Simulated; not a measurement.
Given:

ReB2:
```xyz
6
Lattice="2.9102 0.0000 0.0000 -1.4551 2.5203 0.0000 0.0000 0.0000 7.4963" Properties=species:S:1:pos:R:3 pbc="T T T"
Re     1.4551     0.8401     5.6223
Re     0.0000     1.6802     1.8741
B      1.4551     0.8401     3.3910
B      0.0000     1.6802     4.1054
B      0.0000     1.6802     7.1392
B      1.4551     0.8401     0.3572
```

This is the PBE-relaxed structure.

**Question.** All from PBE in a plane-wave PAW code, unless another level is named. Predict the electronic character.

**Answer.** metallic (no gap).

**Question.** And the formation energy from the elements (no fitted shifts)?

**Answer.** -0.43 eV/atom.

**Question.** What about the density of states at the Fermi level?

**Answer.** 0.22 states/eV per atom (mean over ±0.08 eV).

Space group P6_3/mmc. The first step of the workflow began from a Materials Project structure, measured or hypothetical; the Crystallography Open Database files this formula in space group No. 194, but the cells were not matched. Its standing as an ambient phase is unchecked. The cell was relaxed with PBE under the symmetry of its start; its stability against distortions is not shown here. No spin polarisation was allowed. The references are the lowest solids computed at this level, not always the standard phases. Spin–orbit coupling is left out wherever it is not named.

Potentials: the later of the program's two PAW sets.
